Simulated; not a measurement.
LiTaO3 (LiNbO3 type, space group R3c), frozen-phonon scan

LiTaO$_{3}$ (LiNbO3 type, space group R3c)

```
LiTaO3
1.0
    2.59549     1.49851     4.63811
   -2.59549     1.49851     4.63811
    0.00000    -2.99701     4.63811
Li Ta O
2 2 6
Direct
  0.70591   0.70591   0.70591
  0.20591   0.20591   0.20591
  0.98792   0.98792   0.98792
  0.48792   0.48792   0.48792
  0.62570   0.86899   0.26119
  0.86899   0.26119   0.62570
  0.26119   0.62570   0.86899
  0.76119   0.36899   0.12570
  0.36899   0.12570   0.76119
  0.12570   0.76119   0.36899
```

The atoms are displaced by Q × the pattern below (from a DFPT mode at Γ, largest move 1; Q in Å), at fixed cell.

```csv
atom,x,y,z
Li1,0.000,0.000,1.000
Li2,0.000,0.000,1.000
Ta3,0.000,0.000,0.212
Ta4,0.000,0.000,0.212
O5,0.048,0.258,-0.944
O6,0.199,-0.170,-0.944
O7,-0.247,-0.088,-0.944
O8,-0.199,-0.170,-0.944
O9,-0.048,0.258,-0.944
O10,0.247,-0.088,-0.944
```

Level of theory: PBE (plane waves to 420 eV, PAW, scalar-relativistic). k mesh 8×8×8 (Γ-centred), Fermi-Dirac smearing 0.05 eV. Energies are smeared free energies. Stress and pressure are positive under compression. LiTaO3 is run without spin polarisation. LiTaO3 was relaxed with its symmetry unable to fall. Spin-orbit coupling is left out, though Ta is heavy. The PAW data are the program's earlier set. ΔE is measured from the undisplaced structure.

```json
[
 {"Q (Å)": "-0.280", "ΔE (meV/cell)": "1233", "P (GPa)": "4.23", "−dE/dQ from forces (eV/Å)": "10.628"},
 {"Q (Å)": "-0.233", "ΔE (meV/cell)": "797", "P (GPa)": "2.98", "−dE/dQ from forces (eV/Å)": "8.121"},
 {"Q (Å)": "-0.187", "ΔE (meV/cell)": "471", "P (GPa)": "1.96", "−dE/dQ from forces (eV/Å)": "5.892"},
 {"Q (Å)": "-0.140", "ΔE (meV/cell)": "242", "P (GPa)": "1.15", "−dE/dQ from forces (eV/Å)": "3.952"},
 {"Q (Å)": "-0.093", "ΔE (meV/cell)": "97", "P (GPa)": "0.56", "−dE/dQ from forces (eV/Å)": "2.312"},
 {"Q (Å)": "-0.047", "ΔE (meV/cell)": "22", "P (GPa)": "0.19", "−dE/dQ from forces (eV/Å)": "0.989"},
 {"Q (Å)": "0.000", "ΔE (meV/cell)": "0", "P (GPa)": "0.00", "−dE/dQ from forces (eV/Å)": "-0.003"},
 {"Q (Å)": "0.047", "ΔE (meV/cell)": "17", "P (GPa)": "-0.01", "−dE/dQ from forces (eV/Å)": "-0.658"},
 {"Q (Å)": "0.093", "ΔE (meV/cell)": "56", "P (GPa)": "0.12", "−dE/dQ from forces (eV/Å)": "-0.992"},
 {"Q (Å)": "0.140", "ΔE (meV/cell)": "105", "P (GPa)": "0.36", "−dE/dQ from forces (eV/Å)": "-1.062"},
 {"Q (Å)": "0.187", "ΔE (meV/cell)": "153", "P (GPa)": "0.65", "−dE/dQ from forces (eV/Å)": "-0.973"},
 {"Q (Å)": "0.233", "ΔE (meV/cell)": "196", "P (GPa)": "0.99", "−dE/dQ from forces (eV/Å)": "-0.858"},
 {"Q (Å)": "0.280", "ΔE (meV/cell)": "235", "P (GPa)": "1.36", "−dE/dQ from forces (eV/Å)": "-0.841"}
]
```

Derived quantities:

| Property | Value |
|---|---|
| Energy at Q = 0.280 Å | 235 meV/cell |
| Space group of the distorted cell | R3c (No. 161), as undistorted: a fully symmetric mode |
| Symmetry of the curve | not even: the negative side lies higher at ±0.280 Å |
| Shape of the curve | a single well with its minimum at or next to zero displacement |
| Harmonic wavenumber from the curvature (finite differences) | 198 cm⁻¹ |
| Wavenumber by perturbation theory (DFPT, on another k mesh) | 198 cm⁻¹ |

(For displaced atoms, the force is minus the slope of the energy, and its curvature is a force constant, which sets phonon frequencies.)
